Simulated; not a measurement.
GaP (zinc blende, space group No. 216) at seven volumes, LDA in a plane-wave PAW code, scaled uniformly. One row is withheld.

```tsv
V (Å³/atom)	P (GPa)	gap on the k-mesh (eV)
17.824	10.46	1.19
18.412	6.39	1.26
18.999	2.94	1.33
19.587	0.00	1.39
20.174	-2.49	1.44
20.762	?	?
21.350	-6.39	1.18
```

### Question
Fit the shown pressures and predict the withheld one.

### Answer
P = (3/2)B₀(x^(7/2) − x^(5/2))[1 + (3/4)(B′ − 4)(x − 1)] with x = (V₀/V)^(2/3). Least squares on the six rows gives V₀ = 19.588 Å³/atom, B₀ = 89.9 GPa, B′ = 4.45. At V = 20.762, x = 0.9619 and P = -4.60 GPa. The run itself gave -4.60 GPa.

### Question
Do the same for the gap.

### Answer
A parabola in y = ln(V/V₀) gives E_g = 1.39 + (0.0)y + (-26)y² eV; at y = 0.0582 that is 1.31 eV. The run gave 1.40 eV, so one smooth curve does not hold; the edges may move to other bands or points.

Space group F-43m (zinc blende). The LDA relaxation kept the symmetry of its start; phonons on a q-mesh show no instability. Scalar-relativistic: spin–orbit coupling is off unless named, which matters more the heavier the elements.

Potentials: the later of the program's two PAW sets.
